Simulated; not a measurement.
Input file for the program:

Input:
```yaml
crystal:
  lattice:
    - [5.500449, 0.0, 0.0]
    - [0.0, 5.500449, 0.0]
    - [0.0, 0.0, 5.500449]
  atoms:
    - { symbol: Cs, position: [0.0, 0.0, 0.0] }
    - { symbol: Pb, position: [0.5, 0.5, 0.5] }
    - { symbol: Cl, position: [0.0, 0.5, 0.5] }
    - { symbol: Cl, position: [0.5, 0.5, 0.0] }
    - { symbol: Cl, position: [0.5, 0.0, 0.5] }
kpoints:
  mp_grid: { grid: [5, 5, 5] }
basis: { xc_grid: 2 }
hamiltonian:
  xc: pbe
  pseudopotentials: { kind: paw }
scf:
  occupations: { method: gaussian, width: 0.05 }
relax:
  f_tol: 0.02
  max_steps: 150
  cell: {}
output: { eigenvalues: true }
```

Output (shortened):

```
Pseudopotential: Cs, paw, valence charge 9
Pseudopotential: Pb, paw, valence charge 14
Pseudopotential: Cl, paw, valence charge 7
Functional definition: PBE
Crystal: 5 atoms, lattice volume = 166.416 Å³
Basis set: ecut = 420 eV, 3239 PW (Γ), exchange–correlation on 80×80×80 points (8 copies of the dense FFT grid, shifted against one another)
Bands: 27, of which v1, the nominal top of the filled ones, is band 22 counted from 1 (21 counted from 0)
Symmetry: 48 space group operations
Space group: Pm-3m (ITA 221), of the structure as read, at distance tolerance 5.5e-5 Å
k-points: 10 of 125
SCF iter   1: F=—  HF=-20823.126200 eV  |F-HF|=—  |Δ(HF+E_count)|=         —  Δρ=4.63e-4  dr2=1.49e-4  ethr=1.77e-3  ⟨swp⟩=7.4  Hψ=1436  notcnv=0
preconditioner: auto → Resta (q_TF=auto, 2.186 Å⁻¹)
SCF iter   2: F=—  HF=-20823.125230 eV  |F-HF|=—  |Δ(HF+E_count)|=   9.71e-4  Δρ=2.60e-4  dr2=7.24e-5  ethr=3.38e-7  ⟨swp⟩=3.1  Hψ=704  notcnv=0
SCF iter   3: F=—  HF=-20823.125228 eV  |F-HF|=—  |Δ(HF+E_count)|=   1.68e-6  Δρ=1.12e-4  dr2=1.07e-5  ethr=1.65e-7  ⟨swp⟩=2.0  Hψ=452  notcnv=0
SCF iter   4: F=—  HF=-20823.125253 eV  |F-HF|=—  |Δ(HF+E_count)|=   2.56e-5  Δρ=2.80e-5  dr2=8.46e-7  ethr=2.43e-8  ⟨swp⟩=2.0  Hψ=470  notcnv=0
SCF iter   5: F=—  HF=-20823.125254 eV  |F-HF|=—  |Δ(HF+E_count)|=   8.20e-7  Δρ=1.25e-5  dr2=2.11e-7  ethr=1.92e-9  ⟨swp⟩=2.0  Hψ=465  notcnv=0
SCF iter   6: F=-20823.125254 eV  HF=-20823.125254 eV  |F-HF|=1.49e-8  |Δ(HF+E_count)|=   3.10e-8  Δρ=3.99e-6  dr2=2.19e-8  ethr=2.27e-10  ⟨swp⟩=9.2  Hψ=1306  notcnv=0
SCF 1 converged in 6 iterations: F = -20823.125254 eV  dr2 = 2.19e-8
relax step   1: F+E_penalty+E_count = -20823.12525424 eV  Δ(F+E_penalty+E_count) = +0.000e0 eV  max|allowed force component| = 0.0 eV/Å  Δτ_max = 0.0000 Å  P = +3.612 GPa  Ω = 166.416 Å³  (6 SCF iters, dr2 threshold 1.00e-7 eV, accepted)
Crystal: 5 atoms, lattice volume = 181.911 Å³
Basis set: ecut = 420 eV, 3575 PW (Γ), exchange–correlation on 80×80×80 points (8 copies of the dense FFT grid, shifted against one another)
iter 1 solved again at ethr=4.98e-5 eV; its pass at ethr=3.10e-3 eV (dr2=2.19e-2 eV) is discarded
SCF iter   1: F=—  HF=-20823.336269 eV  |F-HF|=—  |Δ(HF+E_count)|=         —  Δρ=2.03e-3  dr2=1.99e-2  ethr=4.98e-5  ⟨swp⟩=2.1  Hψ=1824  notcnv=0
preconditioner: auto → Resta (q_TF=auto, 2.154 Å⁻¹)
SCF iter   2: F=—  HF=-20823.330596 eV  |F-HF|=—  |Δ(HF+E_count)|=   5.67e-3  Δρ=1.09e-3  dr2=4.84e-3  ethr=4.52e-5  ⟨swp⟩=2.5  Hψ=388  notcnv=0
SCF iter   3: F=—  HF=-20823.329346 eV  |F-HF|=—  |Δ(HF+E_count)|=   1.25e-3  Δρ=3.71e-4  dr2=5.41e-4  ethr=1.10e-5  ⟨swp⟩=2.7  Hψ=439  notcnv=0
SCF iter   4: F=—  HF=-20823.329381 eV  |F-HF|=—  |Δ(HF+E_count)|=   3.51e-5  Δρ=8.55e-5  dr2=1.84e-5  ethr=1.23e-6  ⟨swp⟩=2.1  Hψ=401  notcnv=0
SCF iter   5: F=—  HF=-20823.329386 eV  |F-HF|=—  |Δ(HF+E_count)|=   4.83e-6  Δρ=1.71e-5  dr2=5.44e-7  ethr=4.19e-8  ⟨swp⟩=2.0  Hψ=533  notcnv=0  defer=1
SCF iter   6: F=-20823.329386 eV  HF=-20823.329386 eV  |F-HF|=4.02e-8  |Δ(HF+E_count)|=   4.39e-7  Δρ=2.87e-6  dr2=1.35e-8  ethr=1.14e-9  ⟨swp⟩=8.4  Hψ=1281  notcnv=0
SCF 2 converged in 6 iterations: F = -20823.329386 eV  dr2 = 1.35e-8
relax step   2: F+E_penalty+E_count = -20823.32938602 eV  Δ(F+E_penalty+E_count) = -2.041e-1 eV  max|allowed force component| = 0.0 eV/Å  Δτ_max = 0.0000 Å  P = +0.836 GPa  Ω = 181.911 Å³  energy of the carried Pulay correction = -5.642e-4 eV  (6 SCF iters, …
Crystal: 5 atoms, lattice volume = 187.151 Å³
Basis set: ecut = 420 eV, 3743 PW (Γ), exchange–correlation on 80×80×80 points (8 copies of the dense FFT grid, shifted against one another)
iter 1 solved again at ethr=5.43e-6 eV; its pass at ethr=3.10e-3 eV (dr2=2.39e-3 eV) is discarded
SCF iter   1: F=—  HF=-20823.345808 eV  |F-HF|=—  |Δ(HF+E_count)|=         —  Δρ=6.51e-4  dr2=2.11e-3  ethr=5.43e-6  ⟨swp⟩=2.1  Hψ=1742  notcnv=0
preconditioner: auto → Resta (q_TF=auto, 2.143 Å⁻¹)
SCF iter   2: F=—  HF=-20823.345190 eV  |F-HF|=—  |Δ(HF+E_count)|=   6.19e-4  Δρ=3.40e-4  dr2=4.86e-4  ethr=4.81e-6  ⟨swp⟩=2.4  Hψ=379  notcnv=0
SCF iter   3: F=—  HF=-20823.345075 eV  |F-HF|=—  |Δ(HF+E_count)|=   1.15e-4  Δρ=1.21e-4  dr2=6.33e-5  ethr=1.11e-6  ⟨swp⟩=2.4  Hψ=359  notcnv=0
SCF iter   4: F=—  HF=-20823.345074 eV  |F-HF|=—  |Δ(HF+E_count)|=   8.45e-7  Δρ=2.72e-5  dr2=2.20e-6  ethr=1.44e-7  ⟨swp⟩=2.2  Hψ=414  notcnv=0
SCF iter   5: F=-20823.345076 eV  HF=-20823.345076 eV  |F-HF|=3.67e-8  |Δ(HF+E_count)|=   1.47e-6  Δρ=3.56e-6  dr2=2.30e-8  ethr=1.14e-9  ⟨swp⟩=7.7  Hψ=1306  notcnv=0
SCF 3 converged in 5 iterations: F = -20823.345076 eV  dr2 = 2.30e-8
relax step   3: F+E_penalty+E_count = -20823.34507566 eV  Δ(F+E_penalty+E_count) = -1.569e-2 eV  max|allowed force component| = 0.0 eV/Å  Δτ_max = 0.0000 Å  P = +0.152 GPa  Ω = 187.151 Å³  energy of the carried Pulay correction = -7.438e-4 eV  (5 SCF iters, …
Crystal: 5 atoms, lattice volume = 188.362 Å³
iter 1 solved again at ethr=6.16e-7 eV; its pass at ethr=3.10e-3 eV (dr2=2.71e-4 eV) is discarded
SCF iter   1: F=—  HF=-20823.345676 eV  |F-HF|=—  |Δ(HF+E_count)|=         —  Δρ=1.49e-4  dr2=1.10e-4  ethr=6.16e-7  ⟨swp⟩=3.0  Hψ=1564  notcnv=0
preconditioner: auto → Resta (q_TF=auto, 2.141 Å⁻¹)
SCF iter   2: F=—  HF=-20823.345643 eV  |F-HF|=—  |Δ(HF+E_count)|=   3.34e-5  Δρ=7.59e-5  dr2=2.49e-5  ethr=2.50e-7  ⟨swp⟩=2.5  Hψ=428  notcnv=0
SCF iter   3: F=—  HF=-20823.345643 eV  |F-HF|=—  |Δ(HF+E_count)|=   2.82e-8  Δρ=2.80e-5  dr2=3.47e-6  ethr=5.65e-8  ⟨swp⟩=2.2  Hψ=356  notcnv=0
SCF iter   4: F=—  HF=-20823.345643 eV  |F-HF|=—  |Δ(HF+E_count)|=   3.78e-8  Δρ=6.28e-6  dr2=1.15e-7  ethr=7.89e-9  ⟨swp⟩=2.1  Hψ=398  notcnv=0
SCF iter   5: F=-20823.345643 eV  HF=-20823.345643 eV  |F-HF|=1.78e-9  |Δ(HF+E_count)|=   7.14e-8  Δρ=8.60e-7  dr2=1.42e-9  ethr=1.32e-10  ⟨swp⟩=6.7  Hψ=1207  notcnv=0
SCF 4 converged in 5 iterations: F = -20823.345643 eV  dr2 = 1.42e-9
relax step   4: F+E_penalty+E_count = -20823.34564293 eV  Δ(F+E_penalty+E_count) = -5.673e-4 eV  max|allowed force component| = 0.0 eV/Å  Δτ_max = 0.0000 Å  P = +0.009 GPa  Ω = 188.362 Å³  energy of the carried Pulay correction = -7.846e-4 eV  (5 SCF iters, …
Crystal: 5 atoms, lattice volume = 188.362 Å³
iter 1 solved again at ethr=2.42e-7 eV; its pass at ethr=3.10e-3 eV (dr2=1.06e-4 eV) is discarded
SCF iter   1: F=—  HF=-20823.346506 eV  |F-HF|=—  |Δ(HF+E_count)|=         —  Δρ=9.29e-5  dr2=2.99e-6  ethr=2.42e-7  ⟨swp⟩=3.3  Hψ=2079  notcnv=0
preconditioner: auto → Resta (q_TF=auto, 2.141 Å⁻¹)
SCF iter   2: F=—  HF=-20823.346563 eV  |F-HF|=—  |Δ(HF+E_count)|=   5.63e-5  Δρ=4.58e-5  dr2=6.02e-7  ethr=6.79e-9  ⟨swp⟩=2.0  Hψ=462  notcnv=0
SCF iter   3: F=—  HF=-20823.346580 eV  |F-HF|=—  |Δ(HF+E_count)|=   1.68e-5  Δρ=7.28e-6  dr2=1.78e-8  ethr=1.37e-9  ⟨swp⟩=2.0  Hψ=459  notcnv=0
SCF iter   4: F=—  HF=-20823.346580 eV  |F-HF|=—  |Δ(HF+E_count)|=   3.41e-7  Δρ=5.55e-7  dr2=3.44e-10  ethr=4.05e-11  ⟨swp⟩=2.4  Hψ=473  notcnv=0
SCF iter   5: F=-20823.346580 eV  HF=-20823.346580 eV  |F-HF|=1.96e-10  |Δ(HF+E_count)|=  6.55e-11  Δρ=1.20e-7  dr2=2.04e-11  ethr=1.00e-12  ⟨swp⟩=7.9  Hψ=1355  notcnv=0
SCF 5 converged in 5 iterations: F = -20823.346580 eV  dr2 = 2.04e-11
relax step   5: F+E_penalty+E_count = -20823.34657989 eV  Δ(F+E_penalty+E_count) = -9.370e-4 eV  max|allowed force component| = 0.0 eV/Å  Δτ_max = 0.0000 Å  P = +0.012 GPa  Ω = 188.362 Å³  stress off target by 1.24e-2 GPa  SCF on the basis re-selected at this …
basis re-selected at this cell: Δ(F+E_penalty+E_count) = -9.370e-4 eV, ΔP = +0.003 GPa vs the last step
the relaxation is at rest under the 48 symmetry operations that the run kept from its start: a minimum is not shown …
SCF converged after 5 iterations
Stability not checked: this state was not tested for a lower state beside it, because too few of the mixer's solves of this state at the end of the SCF gave a …
Free energy (F): -20823.346580 eV
Harris-Foulkes:  -20823.346580 eV  (|F-HF|=1.96e-10)
Internal energy: -20823.346580 eV  (E = F + TS)
E sigma→0 (E₀):  -20823.346580 eV
Fermi energy:    4.177303 eV
--- Per-component energies (eV) ---
  E_band       = -258.882906
  E_kinetic    = 910.603954
  E_local      = -2746.973275  (includes V_loc(G=0)·N_el)
  E_nonlocal   = 465.526624
  E_hartree    = 1038.760971
  E_xc         = -717.274112
  E_vxc        = -625.487591  (∫ρ·V_xc dr)
  E_paw        = -17446.661431  (= ΣΔE_a)
  E_vpaw       = -340.074985  (= ΣTr[D̂ρ^β])
  E_aug_tail   = 0.000322  (compensation charges beyond the density's cutoff)
  E_ewald      = -2327.329632
  E_smearing   =  0.000000  (= −TS)
  E_closure    =  0.000000  (closes the sum)
  Σ components = -20823.346580   (vs F -20823.346580, Δ=0.00e0)
  [band-id]    e_kinetic+e_local+e_nonlocal+2·e_hartree+e_vxc+e_vpaw+e_augmentation_tail = -258.883011   (vs E_band -258.882906, Δ=-1.04e-4)
--- Forces (eV/Å), atoms counted from 1 ---
  atom   1  Cs     0.00000000     0.00000000     0.00000000
  atom   2  Pb     0.00000000     0.00000000     0.00000000
  atom   3  Cl     0.00000000     0.00000000     0.00000000
  atom   4  Cl     0.00000000     0.00000000     0.00000000
  atom   5  Cl     0.00000000     0.00000000     0.00000000
  max |Σ_I F_I| component: 0.0 eV/Å
--- Stress (GPa, compression-positive) ---
        0.012430       0.000000       0.000000
        0.000000       0.012430       0.000000
        0.000000       0.000000       0.012430
  P = ⅓ Tr σ = 0.0124 GPa (0.124 kbar)
--- Band table (eV; the first three rows and the last of 10) ---
  k-point 0: bands = ["-17.8966", "-13.3810", "-13.3810", "-13.2202", "-13.2202", "-13.2202", "-11.4163", "-10.7331", "-10.7331", "-4.6851", "-4.6851", "-4.6851", "-3.3096", "-0.9001", "-0.9001", "-0.9001", "1.0038", "1.0038", "1.0038", "1.0811", "1.0811", …
  k-point 1: bands = ["-17.8961", "-13.3809", "-13.3567", "-13.2205", "-13.2205", "-13.2201", "-11.3755", "-10.8156", "-10.7325", "-4.6831", "-4.6802", "-4.6802", "-3.6572", "-0.8753", "-0.8753", "-0.2422", "0.9701", "0.9727", "0.9727", "1.0504", "1.0504", …
  k-point 2: bands = ["-17.8953", "-13.3808", "-13.3163", "-13.2210", "-13.2210", "-13.2201", "-11.2569", "-11.0034", "-10.7316", "-4.6798", "-4.6722", "-4.6722", "-4.0388", "-0.8333", "-0.8333", "0.4448", "0.9173", "0.9174", "0.9174", "1.0047", "1.0047", …
  k-point 9: bands = ["-17.8932", "-13.2776", "-13.2776", "-13.2220", "-13.2220", "-13.2219", "-11.0993", "-11.0290", "-11.0290", "-5.1823", "-4.7184", "-4.7184", "-4.7097", "0.4388", "0.4888", "0.4888", "0.6257", "0.6257", "1.3099", "1.3099", "1.3406", …
--- Relaxed structure (4 steps of the walk, 4 accepted, 1 SCFs on fresh bases) ---
  F+E_penalty+E_count = -20823.34657989 eV   max|allowed force component| = 0.0 eV/Å   (the final SCF, on the basis selected at the relaxed cell)
  cell:  # Å, volume = 188.3619 Å³
    - [5.732328120347571, 0.0, 0.0]
    - [0.0, 5.732328120347571, 0.0]
    - [0.0, 0.0, 5.732328120347571]
  atoms:
    - { symbol: Cs, position: [0.0, 0.0, 0.0] }
    - { symbol: Pb, position: [0.5, 0.5, 0.5] }
    - { symbol: Cl, position: [0.0, 0.5, 0.5] }
    - { symbol: Cl, position: [0.5, 0.5, 0.0] }
    - { symbol: Cl, position: [0.5, 0.0, 0.5] }
```

Cost: around 14 core-seconds (rough) on shared cores.

This is a known high-temperature phase of the composition, computed here at zero pressure and temperature. Symmetry was held in the PBE relaxation; its stability against distortions is not shown here. Spin–orbit coupling is left out wherever it is not named.

Potentials: the later of the program's two PAW sets.

The program is a plane-wave DFT code.
